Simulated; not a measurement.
## K4ZnP2: reading a single point

```
P K Zn
1.0
     5.66737    0.00000    0.00000
    -2.83369    4.90809    0.00000
     0.00000   -3.27206    8.49633
P K Zn
2 4 1
Direct
  0.07885 0.15770 0.23655
  0.92115 0.84230 0.76345
  0.37662 0.75324 0.12986
  0.62338 0.24676 0.87014
  0.20862 0.41724 0.62586
  0.79138 0.58276 0.37414
  0.00000 0.00000 0.00000
```

Level: PBE, no spin polarisation; 420 eV; 6×6×6 Γ-centred mesh; gaussian occupations (width 0.0676 eV); the program, fixed geometry.

Metal or insulator? Give the gap.

The gap is 1.02 eV, indirect (the least direct gap found is 1.05 eV). A semilocal functional usually gives too small a gap.

Which element gives electrons and which takes them?

Bader charges in e: K +0.73, Zn -0.02, P -1.46. In the mean K gives up most and P takes most.

Where is the largest force?

The largest is on P1 (and as large on other atoms): 3.61 eV/Å, components (0.00, 0.00, 3.61). It makes 180° with the line to a nearest neighbour, Zn7 at 2.01 Å, pointing away from it.

What is the formation energy?

-0.33 eV an atom against the elements' usual phases (free molecules for gases, crystals otherwise, with no correction for O₂ or N₂), so it is bound against them; other compounds may still compete. Relaxing would lower it.

Origin: a known structure type with other elements, at an estimated volume, so it need not be a known compound. Caveats: atoms or cell far from equilibrium.

The run behind this (7 atoms in its input) took 67 s (wall time) on one thread (processor not recorded). The program was a development build.
